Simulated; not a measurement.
**Mg3Ti: what symmetry allows forces and stress to be**

```xyz
4
Lattice="0.0000 3.4548 3.4548 3.4548 0.0000 3.4548 3.4548 3.4548 0.0000" Properties=species:S:1:pos:R:3 pbc="T T T"
Mg    0.0000    0.0000    0.0000
Mg    1.7274    1.7274    1.7274
Mg    5.1822    5.1822    5.1822
Ti    3.4548    3.8298    3.4548
```

Level of theory: DFT PBE, scalar-relativistic, plane waves, PAW.

Plane waves to 420 eV, a k mesh through Γ of 10×10×10 on the computed 4-atom cell and Gaussian smearing (0.10 eV); no spin polarisation.

This distorted cell has space group I4mm, with 8 operations.

Task: Without a calculation: in which directions can each atom feel a force?

Result: A force must be left unchanged by every operation that keeps its atom in place, so it lies in the space that those operations leave fixed. Atoms that the group maps onto each other feel forces of one size.
```tsv
atom	site symmetry	operations at the site	equivalent to atom	allowed force (Cartesian)
Mg1	4mm	8	1	along (0.00, 1.00, 0.00)
Mg2	2mm.	4	2	along (0.00, 1.00, 0.00)
Mg3	2mm.	4	2	along (0.00, 1.00, 0.00)
Ti4	4mm	8	4	along (0.00, 1.00, 0.00)
```

That leaves 3 independent force components of 12, tied by 1 condition that the forces sum to zero, so 2 remain. A relaxation in this cell that keeps the symmetry moves the atoms in these directions alone.

Task: And the stress tensor?

Result: It must be invariant under the point group, which leaves 2 independent components: yz, xz, xy vanish; xx = zz.

Task: Do the computed values obey this?

Result: Yes. Forces (eV/Å):
```
Mg1  0.000  0.137  0.000
Mg2  0.000  0.790  0.000
Mg3  0.000  0.790  0.000
Ti4  0.000 -1.716  0.000
```

Stress (GPa, compression positive, xx yy zz yz xz xy): 1.74 1.36 1.74 0.00 0.00 0.00. The program imposes the same operations on density, forces and stress, so this confirms the analysis and is no independent test of the calculation.

Time and hardware: the PBE single point behind this (4 atoms in its input) needed 28 s (wall time) on one thread (processor not recorded). Command: `dft run input.yaml --threads 1 --pin off --max-ram 1331MiB --backend cpu --events-out ev --progress --plain --runs-dir out`. The program was a development build.
